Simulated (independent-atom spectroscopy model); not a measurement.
# Sr₂CaTeO₆: calculated X-ray and electron spectroscopy data

Density 5.053 g/cm³ (from a DFT-relaxed cell); formula mass 439 g/mol; mass fractions Sr 39.9 %, Ca 9.1 %, Te 29.1 %, O 21.9 %.

**Electron-excited X-ray lines.** Simulated for a thin foil from relativistic binary-encounter-Bethe cross sections with tabulated yields, Coster-Kronig feeding and branching; no absorption or detector response. Only a fixed set of main lines is modelled (Kα, Kβ; from Sc Lℓ, Lη, Lα, Lβ1-4,6,15, Lγ1-3; from Gd Mα and Mβ, which are rough), and Siegbahn partners within 80 eV are merged at their weighted mean. Lines under 0.5 % are left out.

Conditions: 100 keV beam, spectrum up to 20 keV.

Peaks as energy (keV) (assignment, relative intensity): 0.525 (O Kα1,2, 100.0), 1.582 (Sr Lℓ, 2.6), 1.649 (Sr Lη, 0.97), 1.806 (Sr Lα1,2, 65.3), 1.872 (Sr Lβ1, 28.0), 1.943 (Sr Lβ3,4, 3.9), 3.335 (Te Lℓ, 1.0), 3.690 (Ca Kα1,2, 30.3), 3.768 (Te Lα1,2, 27.3), 4.013 (Ca Kβ1,3, 3.8), 4.029 (Te Lβ1, 12.3), 4.101 (Te Lβ3,4, 5.0), 4.302 (Te Lβ2,15, 3.6), 4.572 (Te Lγ1, 1.7), 4.829 (Te Lγ2,3, 1.0), 14.142 (Sr Kα1,2, 30.8), 15.832 (Sr Kβ1,3, 4.9), 16.085 (Sr Kβ2, 0.63).

**Core-loss edges.** Calculated core-loss signals from Born partial cross sections, each subshell integrated from its own tabulated edge; fine structure, white lines and giant resonances are missing. Listed are K, p, d and f edges from 35 to 3200 eV; where a pair is split by more than 0.35 of the window only the lower edge is given, and overlap of windows is ignored.

Conditions: 200 keV beam, collection semi-angle 20 mrad, window 100 eV.

| edge (eV) | assignment | relative intensity | cross section (b) |
| --- | --- | --- | --- |
| 40 | Te N4,5 | 100.0 | 704000 |
| 103 | Te N2,3 | 3.2 | 22300 |
| 134 | Sr M4,5 | 17.4 | 61100 |
| 270 | Sr M2,3 | 1.8 | 6360 |
| 346 | Ca L2,3 | 2.0 | 13900 |
| 532 | O K | 1.5 | 1750 |
| 573 | Te M4,5 | 1.7 | 11700 |
| 821 | Te M3 | 0.11 | 754 |
| 1940 | Sr L3 | 0.052 | 183 |

**Photoelectron survey.** Peak areas are calculated for a homogeneous solid (computed cross sections, dipole angular factors, TPP-2M paths, tabulated binding energies of the elements, no chemical shifts). The TPP-2M gap parameter is set to 0, which shortens the paths if the solid is an insulator. At this photon energy non-dipole terms are ignored and TPP-2M is extrapolated. Listed are full shells bound by more than 14 eV, with kinetic energy above 150 eV and area above 1 % of the strongest (a doublet is listed only if both partners pass the cuts on binding and kinetic energy, and then whole if its stronger partner passes 1 %); Auger lines and the 2s levels of N, O and F are left out, and shallow levels are bands in real solids.

Conditions: photon energy 5414.7 eV, 45° between source and analyser.

Peaks as binding energy (eV) (assignment, relative intensity): 20.1 (Sr 4p3/2, 2.3), 21.6 (Sr 4p1/2, 1.3), 38.9 (Sr 4s, 2.3), 40.4 (Te 4d5/2, 2.5), 41.9 (Te 4d3/2, 1.8), 103.3 (Te 4p, 10.3), 134.2 (Sr 3d5/2, 3.6), 136.0 (Sr 3d3/2, 2.5), 169.4 (Te 4s, 4.0), 270.0 (Sr 3p3/2, 18.9), 280.3 (Sr 3p1/2, 10.4), 346.2 (Ca 2p3/2, 3.0), 349.7 (Ca 2p1/2, 1.6), 358.7 (Sr 3s, 14.8), 438.4 (Ca 2s, 6.6), 532.0 (O 1s, 18.8), 573.0 (Te 3d5/2, 15.5), 583.4 (Te 3d3/2, 11.0), 820.8 (Te 3p3/2, 31.5), 870.8 (Te 3p1/2, 17.5), 1006.0 (Te 3s, 16.0), 1940.0 (Sr 2p3/2, 100.0), 2007.0 (Sr 2p1/2, 54.3), 2216.0 (Sr 2s, 58.2), 4038.5 (Ca 1s, 35.6), 4341.0 (Te 2p3/2, 71.5), 4612.0 (Te 2p1/2, 32.5), 4939.0 (Te 2s, 12.4).

**Electron mean free paths.** Computed with TPP-2M (inelastic) and free-atom Dirac partial waves (elastic, transport); the effective attenuation length for overlayers is L = λ(1 − 0.738 ω) with albedo ω = λ/(λ + λ_tr). The TPP-2M gap parameter is set to 0, which shortens the paths if the solid is an insulator. Both formulas are extrapolated above 2 keV.

TPP-2M valence count per formula unit: 48; free-electron plasmon energy 21.4 eV.

| energy (eV) | inelastic λ (nm) | elastic (nm) | transport (nm) | albedo | attenuation length (nm) |
| --- | --- | --- | --- | --- | --- |
| 100 | 0.502 | 0.276 | 0.730 | 0.407 | 0.351 |
| 158 | 0.595 | 0.357 | 1.07 | 0.357 | 0.438 |
| 200 | 0.669 | 0.405 | 1.29 | 0.341 | 0.501 |
| 439 | 1.09 | 0.627 | 2.74 | 0.284 | 0.858 |
| 500 | 1.19 | 0.674 | 3.12 | 0.276 | 0.946 |
| 1200 | 2.27 | 1.14 | 9.06 | 0.200 | 1.93 |
| 1400 | 2.56 | 1.26 | 11.1 | 0.187 | 2.20 |
| 8000 | 10.6 | 4.19 | 144 | 0.069 | 10.1 |
